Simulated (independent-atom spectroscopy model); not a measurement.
**LuFe₄Ge₂: electron backscattering and penetration**

Material: LuFe₄Ge₂, density 9.047 g/cm³ (from a DFT-relaxed cell). Monte Carlo simulation with 6000 electron tracks, free-atom Dirac elastic cross sections and the Joy-Luo stopping power; no straggling, secondaries or channelling.

Input settings:

```yaml
task: "sem"
elements: ["Lu", "Fe", "Ge"]
counts: [1, 4, 2]
density: 9.047   # g/cm^3
beam_energy: [5, 10, 20]   # keV
tilt: 30   # deg
```

Beam tilt 30° from the normal.

```
beam (keV)  backscatter coefficient  mean exit energy / beam energy  depth holding 99 % of tracks (nm)  median deposition depth (nm)  radius holding 90 % of exits (nm)
         5                     0.38                            0.72                                110                            32                                 60
        10                     0.39                            0.73                                330                            96                                180
        20                     0.39                            0.73                               1000                           300                                580
```

Run: 0.99 s of CPU time on 1 thread of Intel(R) Xeon(R) Processor @ 2.60GHz (shared host), peak memory 0.87 GiB.
